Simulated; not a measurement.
GaRu3C (anti-perovskite, Pm-3m) under volume change, the unnamed program at the PBE level (PAW), scaled uniformly.

```tsv
V (Å³/atom)	E − E(relaxed) (meV/atom)	P (GPa)
11.824	…	…
12.214	…	…
12.604	9.6	8.16
12.993	0.0	-0.01
13.383	8.6	-6.89
13.773	32.6	-12.67
14.163	69.5	-17.53
```

Fill in the missing entries.


- 12.214, E − E(relaxed) (meV/atom): 40.9
- 12.214, P (GPa): 17.84
- 11.824, E − E(relaxed) (meV/atom): 97.9
- 11.824, P (GPa): 29.34

What does a third-order Birch–Murnaghan fit give for V₀, B₀ and B′?

V₀ = 12.99 Å³/atom, B₀ = 249 GPa, B′ = 4.7.

The start of the workflow was typed in or built on a structure type; neither database checked (COD, Materials Project) lists it. Whether it is the stable phase at ambient conditions was not checked. The PBE relaxation kept the symmetry of its start; its stability against distortions is not shown here. The run is not spin-polarised.

Potentials: the earlier of the program's two PAW sets.
